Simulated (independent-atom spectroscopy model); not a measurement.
# SrSmAlO₄: microprobe k-ratios

Material: SrSmAlO₄, density 6.436 g/cm³ (from a DFT-relaxed cell). k-ratios are calculated against notional pure-element standards by Monte Carlo with 8000 tracks; absorption is included, secondary fluorescence is not, and H to Be give no line. Absorption of lines under 1 keV comes from tables that are poor there, so their k-ratios are uncertain by tens of per cent; lines near an edge of the matrix are ill-defined too.

Input settings:

```yaml
task: "epma"
elements: ["Sr", "Sm", "Al", "O"]
counts: [1, 1, 1, 4]
density: 6.436   # g/cm^3
beam_energy: 15.0   # keV
take_off_angle: 40   # deg
```

Beam 15 keV at normal incidence, take-off angle 40°.

```tsv
line	mass share (%)	k-ratio	k / mass fraction	escaping fraction	mean depth (nm)
Sr Lα	26.6	0.178	0.67	0.56	270
Sm Lα	45.7	0.395	0.86	0.96	210
Al Kα	8.2	0.0503	0.61	0.48	280
O Kα	19.5	0.0923	0.47	0.25	300
```

Run: 0.74 s of CPU time on 1 thread of Intel(R) Xeon(R) Processor @ 2.60GHz (shared host), peak memory 0.87 GiB. The time includes the standards where they had not yet been cached.
